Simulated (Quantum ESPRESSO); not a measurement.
# Band energies of HgSe

```xyz
6
Lattice="4.2752 0.0000 0.0000 -2.1376 3.7025 0.0000 0.0000 0.0000 9.7821" Properties=species:S:1:pos:R:3 pbc="T T T"
Se    -1.1256     1.9496     8.1517
Se     1.0120     1.7528     4.8910
Se     2.2512     0.0000     1.6303
Hg    -1.4523     2.5155     3.2607
Hg     0.6853     1.1869     0.0000
Hg     2.9047     0.0000     6.5214
```

PBE (stringent potentials; Quantum ESPRESSO, PseudoDojo norm-conserving, 104 Ry, no spin-orbit coupling); path ΓMKΓALHA,LM,KH; energies in eV from the valence-band maximum.

| k (1/Å) | point | band 62 | band 63 | band 64 | band 65 | band 66 | band 67 | band 68 | band 69 |
|---|---|---|---|---|---|---|---|---|---|
| 0.00 | Γ | -1.28 | -1.28 | -0.31 | -0.05 | -0.05 | 0.66 | 2.69 | 2.69 |
| 0.42 |  | -1.69 | -1.57 | -1.24 | -0.57 | -0.24 | 1.66 | 2.40 | 2.99 |
| 0.85 | M | -2.45 | -2.10 | -1.29 | -0.88 | -0.71 | 1.07 | 2.19 | 2.44 |
| 1.09 |  | -2.51 | -1.86 | -1.47 | -1.05 | -1.02 | 1.33 | 2.21 | 2.92 |
| 1.34 | K | -2.69 | -2.69 | -1.39 | -0.89 | -0.89 | 1.59 | 2.19 | 2.19 |
| 1.53 |  | -2.61 | -2.18 | -1.52 | -1.41 | -0.53 | 1.81 | 1.89 | 2.85 |
| 2.12 |  | -1.31 | -1.01 | -0.50 | -0.28 | -0.11 | 0.88 | 2.94 | 2.98 |
| 2.32 | Γ | -1.28 | -1.28 | -0.31 | -0.05 | -0.05 | 0.66 | 2.69 | 2.69 |
| 2.32 | A | -1.25 | -1.25 | -0.07 | -0.07 | 0.00 | 1.57 | 1.57 | 2.65 |
| 2.83 |  | -1.84 | -1.68 | -0.98 | -0.79 | -0.53 | 1.54 | 2.17 | 2.83 |
| 3.17 | L | -2.26 | -1.84 | -1.84 | -0.87 | -0.73 | 1.29 | 1.92 | 2.91 |
| 3.66 | H | -2.68 | -2.20 | -2.20 | -2.03 | -0.63 | 2.18 | 2.74 | 2.74 |
| 3.94 |  | -2.84 | -1.81 | -1.57 | -1.35 | -0.47 | 1.98 | 2.24 | 2.57 |
| 4.36 |  | -1.64 | -1.15 | -0.92 | -0.48 | -0.23 | 2.04 | 2.07 | 3.23 |
| 4.64 | A | -1.25 | -1.25 | -0.07 | -0.07 | 0.00 | 1.57 | 1.57 | 2.65 |
| 4.64 | L | -2.26 | -1.84 | -1.84 | -0.87 | -0.73 | 1.29 | 1.92 | 2.91 |
| 4.96 | M | -2.45 | -2.10 | -1.29 | -0.88 | -0.71 | 1.07 | 2.19 | 2.44 |
| 4.96 | K | -2.69 | -2.69 | -1.39 | -0.89 | -0.89 | 1.59 | 2.19 | 2.19 |
| 5.28 | H | -2.68 | -2.20 | -2.20 | -2.03 | -0.63 | 2.18 | 2.74 | 2.74 |

The PBE gap is indirect, 0.66 eV, from A to Γ; the smallest direct gap is 0.71 eV.

Without spin-orbit coupling, band edges of such heavy elements can be off by tenths of an eV.

Geometry relaxed with PBE+D3(BJ).

This is not the ordinary phase of the substance; no match was found in the copy of COD used, and its stability was not checked.
